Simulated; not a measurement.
TiPbO$_{3}$ (tetragonal-perovskite type, space group P4mm)

```
TiPbO3
1.0
    3.84262     0.00000     0.00000
    0.00000     3.84262     0.00000
    0.00000     0.00000     4.48585
Ti Pb O
1 1 3
Direct
  0.50000   0.50000   0.47505
  0.00000   0.00000   0.02357
  0.50000   0.50000   0.86318
  0.50000   0.00000   0.37210
  0.00000   0.50000   0.37210
```

In this cell atom 3 (O, nearest neighbour Ti at 1.741 Å; its periodic images, 3.8 Å or more away, move with it) is moved by s along Cartesian [110], unit vector (0.707, 0.707, 0.000); all other atoms and the cell stay fixed.

Level of theory: r2SCAN (plane waves to 500 eV, PAW, scalar-relativistic). k mesh 7×7×6 (Γ-centred), Fermi-Dirac smearing 0.05 eV. F∥ is the force on the atom along that direction. Spin-orbit coupling is left out, though Pb is heavy. The PAW data are the program's earlier set. TiPbO3 is run without spin polarisation. TiPbO3 was relaxed with its symmetry unable to fall.

| s (Å) | F∥ (eV/Å) |
|---|---|
| -0.170 | 0.624 |
| -0.136 | 0.493 |
| -0.102 | 0.366 |
| -0.068 | 0.242 |
| -0.034 | 0.120 |
| 0.000 | 0.000 |
| 0.034 | -0.120 |
| 0.068 | -0.242 |
| 0.102 | -0.366 |
| 0.136 | -0.493 |
| 0.170 | -0.624 |

Question: What is the force constant k = d²E/ds² of this move at s = 0?

Answer: 3.53 eV/Å². The forces along the line at the two nearest points give (0.120 − (-0.120)) / (2·0.034) = 3.53 eV/Å²; the next pair corrects for the finite step.

(For displaced atoms, the force is minus the slope of the energy, and its curvature is a force constant, which sets phonon frequencies.)
